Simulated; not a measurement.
How the vibrations of ScCd change with volume

Level of theory: DFT PBEsol, scalar-relativistic, plane waves, PAW. Plane waves to 420 eV; Γ-centred k mesh 12×12×12; Fermi-Dirac smearing of 0.15 eV. No spin polarisation. Phonons by linear response, acoustic sum rule imposed.

Relaxed structure:
```yaml
crystal:
  lattice:
    - [3.48597, 0.00000, 0.00000]
    - [0.00000, 3.48597, 0.00000]
    - [0.00000, 0.00000, 3.48597]
  atoms:
    - { symbol: Sc, position: [0.50000, 0.50000, 0.50000] }
    - { symbol: Cd, position: [0.00000, 0.00000, 0.00000] }
```

In a metal, frequencies depend on the k mesh and the smearing, soft modes most. Some empty bands missed the eigensolver's threshold.

Cells at 0.98 and 1.02 times the equilibrium volume were relaxed in shape and atoms as far as symmetry leaves them free; γ = −d ln ν / d ln V, modes matched by rank. Linear response on a 2×2×2 q mesh; q in fractions of the reciprocal vectors.

Task: Give the frequencies (cm⁻¹) at the three volumes and the mode Grüneisen parameters.

Result:
| q | 0.98 V | V | 1.02 V | γ | degeneracy |
| --- | --- | --- | --- | --- | --- |
| 0.00 0.00 0.00 | 183 | 177 | 170 | 1.83 | 3 |
| 0.00 0.00 -0.50 | 101 | 97 | 94 | 1.67 | 2 |
| 0.00 0.00 -0.50 | 101 | 98 | 94 | 1.73 | 1 |
| 0.00 0.00 -0.50 | 172 | 167 | 163 | 1.47 | 2 |
| 0.00 0.00 -0.50 | 205 | 198 | 191 | 1.81 | 1 |
| 0.00 -0.50 -0.50 | 31 | 32 | 33 | -1.91 | 2 |
| 0.00 -0.50 -0.50 | 102 | 98 | 95 | 1.66 | 1 |
| 0.00 -0.50 -0.50 | 137 | 133 | 129 | 1.44 | 1 |
| 0.00 -0.50 -0.50 | 224 | 216 | 209 | 1.83 | 2 |
| -0.50 -0.50 -0.50 | 97 | 94 | 90 | 1.77 | 3 |
| -0.50 -0.50 -0.50 | 203 | 196 | 188 | 1.95 | 3 |

Task: What pressures hold the two strained cells, and what bulk modulus follows?

Result: 1.58 GPa at 0.98 V and -1.41 GPa at 1.02 V, so B = −dP/d ln V ≈ 75 GPa.

Wall time of the runs, where recorded: PBEsol single point (2 runs, 2 atoms), 1.3 s each; PBEsol cell relaxation (2 atoms), 5.3 s; PBEsol phonon run (3 runs), 79 to 82 s each. They ran on 2 threads (processor not recorded). The times give a sense of scale, and aren't a controlled comparison. The program was a development build.
